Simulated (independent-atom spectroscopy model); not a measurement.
X-ray reflectivity of GaP / NiO / La / Pt / Si

Calculated: specular X-ray reflectivity by Parratt recursion with Névot-Croce roughness and Henke factors; no beam divergence or background; θ is the grazing angle of incidence, not 2θ. Photon energy 8047.8 eV; layers from the top.

```
layer  density (g/cm³)  thickness (nm)  roughness of its top (nm)
  GaP             4.02            23.1                       0.11
  NiO             6.36            29.1                       0.44
   La             6.06            3.01                       0.84
   Pt            21.39              56                       0.95
   Si             2.33       substrate                       0.79
```

(θ (°), log₁₀ R): (0.060, -0.01), (0.070, -0.01), (0.080, -0.01), (0.090, -0.01), (0.100, -0.01), (0.110, -0.01), (0.120, -0.01), (0.130, -0.01), (0.140, -0.01), (0.150, -0.02), (0.160, -0.02), (0.170, -0.02), (0.180, -0.02), (0.190, -0.02), (0.200, -0.03), (0.210, -0.03), (0.220, -0.03), (0.230, -0.04), (0.240, -0.04), (0.250, -0.05), (0.260, -0.06), (0.270, -0.08), (0.280, -0.11), (0.290, -0.18), (0.300, -0.39), (0.310, -0.65), (0.320, -0.30), (0.330, -0.17), (0.340, -0.16), (0.350, -0.25), (0.360, -1.15), (0.370, -0.52), (0.380, -0.40), (0.390, -0.52), (0.400, -0.51), (0.410, -0.42), (0.420, -0.46), (0.430, -0.64), (0.440, -0.65), (0.450, -0.44), (0.460, -0.34), (0.470, -0.35), (0.480, -0.44), (0.490, -0.60), (0.500, -0.64), (0.510, -0.53), (0.520, -0.46), (0.530, -0.47), (0.540, -0.54), (0.550, -0.60)

The reflectivity stays below one half from 0.36° on. Away from its ends the grid shows 5 minima deeper than 0.02 in log₁₀ R, and log₁₀ R is -0.6 at 0.55°. Above the critical angle this step would barely resolve the fastest fringes.
